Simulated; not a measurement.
The relaxed structure here is a generated cell of Be: the first start was made by placing the elements on the sites of a structure type, and the end was not matched to a known phase here, so it may be hypothetical. Known forms of Be include space group No. 194.

A relaxed structure of Be. All values below come from r2SCAN (plane waves to 500 eV, PAW, scalar-relativistic).

```
CELL_PARAMETERS angstrom
      4.29724     0.00000     0.00000
     -2.14862     3.72152     0.00000
      0.00000     0.00000     2.00741
ATOMIC_POSITIONS crystal
  Be 0.50000 0.00000 0.50000
  Be 0.50000 0.50000 0.50000
  Be 0.00000 0.50000 0.50000
```

Find the space group and the Wyckoff positions (tolerance 0.01 Å).

Space group P6/mmm (No. 191); a = b = 4.297 Å, c = 2.007 Å, α = β = 90.00°, γ = 120.00°

```tsv
atom	site	symmetry	x	y	z
Be	3g	mmm	0.5000	0.5000	0.5000
```

Give the shortest distances between elements (the closest pairs, up to four, under 3.6 Å).

Be–Be 2.01 Å.

| Quantity | Value |
|---|---|
| Volume per atom | 10.70 Å³ |
| Band gap | no gap (metallic) |
| Density of states at the Fermi level | about 0.23 states/eV/atom (0.05 eV Fermi–Dirac broadening, 13×13×23 k-mesh) |

No spin polarisation in the result.

The run could not lower the symmetry of its start; a shaken copy of this end point relaxes with r2SCAN to P6₃/mmc (No. 194), 0.94 eV/atom lower.
